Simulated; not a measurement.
NaCl (CsCl type, Pm-3m) at seven volumes, r²SCAN (plane waves, PAW), scaled uniformly. One row is withheld.

```
V (Å³/atom)  P (GPa)  gap on the k-mesh (eV)
-----------  -------  ----------------------
18.858             ?                       ?
19.479          2.11                    5.16
20.101          0.96                    5.03
20.723          0.00                    4.91
21.344         -0.81                    4.80
21.966         -1.49                    4.70
22.588         -2.07                    4.61
```

Fit the shown pressures and predict the withheld one.

P = (3/2)B₀(x^(7/2) − x^(5/2))[1 + (3/4)(B′ − 4)(x − 1)] with x = (V₀/V)^(2/3). Least squares on the six rows gives V₀ = 20.723 Å³/atom, B₀ = 29.4 GPa, B′ = 4.74. At V = 18.858, x = 1.0649 and P = 3.47 GPa. The run itself gave 3.47 GPa.

Do the same for the gap.

A parabola in y = ln(V/V₀) gives E_g = 4.91 + (-3.8)y + (4)y² eV; at y = -0.0943 that is 5.30 eV. The run gave 5.30 eV.

This is a known high-pressure phase of the composition, computed here at zero temperature and far below the pressures where it is stable. The cell at V₀ was relaxed to zero pressure with r²SCAN under the symmetry of its start. At this level the phase is dynamically unstable (imaginary phonons).

Potentials: the later of the program's two PAW sets.
